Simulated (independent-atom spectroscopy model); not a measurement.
## Ion backscattering of Y₂NiRu₃

Material: Y₂NiRu₃, density 8.767 g/cm³ (from a DFT-relaxed cell). Simulated ion backscattering from a thin film (Rutherford cross sections with L'Ecuyer screening, mean atomic weights, no energy loss or resonances); ideal resolution, and atoms about as light as the ion give no peak.

Conditions: 2 MeV ⁴He ions, scattering angle 170°.

```csv
energy (keV),assignment,relative intensity,kinematic factor,cross section (b/sr)
1525,Ni,13.5,0.7625,1.02
1672,Y,52.4,0.8362,1.98
1709,Ru,100.0,0.8545,2.52
```
